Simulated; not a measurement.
## RaH2 in the AlB2-type structure

Method: PBEsol, scalar-relativistic; no spin polarisation; PAW, 600 eV, 8×8×8 k-mesh, Gaussian smearing of 0.05 eV. The datasets are the program's generated set soft_2.

```cif
data_structure
_symmetry_space_group_name_H-M 'P 1'
_symmetry_Int_Tables_number 1
_cell_length_a 4.3650
_cell_length_b 4.3650
_cell_length_c 3.6327
_cell_angle_alpha 90.000
_cell_angle_beta 90.000
_cell_angle_gamma 120.000
_cell_volume 59.94
loop_
_atom_site_label
_atom_site_type_symbol
_atom_site_fract_x
_atom_site_fract_y
_atom_site_fract_z
_atom_site_occupancy
Ra1 Ra 0.00000 0.00000 0.00000 1
H1 H 0.33333 0.66667 0.50000 1
H2 H 0.66667 0.33333 0.50000 1
```

The cell came from substitution into a structure type; no database entry of this phase was matched, which doesn't show that none exists.

At this volume the pressure is -5.4 GPa, so the search was stopped short, and this level's equilibrium lies at a smaller volume.

Path: Γ–M–K–Γ–A–L–H–A | L–M | H–K, with Γ = (0.000, 0.000, 0.000), M = (0.500, 0.000, 0.000), K = (0.333, 0.333, 0.000), A = (0.000, 0.000, 0.500), L = (0.500, 0.000, 0.500), H = (0.333, 0.333, 0.500) in reciprocal vectors of the calculation's cell.

Levels between -4 and 2 eV from the Fermi level at the path's named points:
```tsv
point	below E_F (eV)	above E_F (eV)
Γ	-0.39	0.43 1.93 1.93
M	-3.43 -2.61	0.37
K	-2.65 -2.65 -0.08	
A	-3.31 -0.73	0.52
L	-1.65	0.71 1.59
H	-3.28 -3.28
```

(1) By these bands, is it a metal or an insulator, and if it has a gap, where are the band edges on this path?

Answer:

(1) A semimetal or zero-gap crystal: the filled and empty bands only touch or barely overlap.

Formal charges Ra²⁺, H⁻ balance and leave closed shells on every ion, yet the run finds no gap: the anions' valence bands overlap the cations' empty bands. Semilocal functionals make gaps too small, by up to about 1 eV in such compounds, so the real crystal may have a narrow gap or be a semimetal.

Scalar-relativistic only: spin–orbit splittings of the heavy atoms' levels are missing.

The PBEsol single point behind this (3 atoms in its input) took 4.9 s on 4 threads (processor not recorded). The program was a development build.
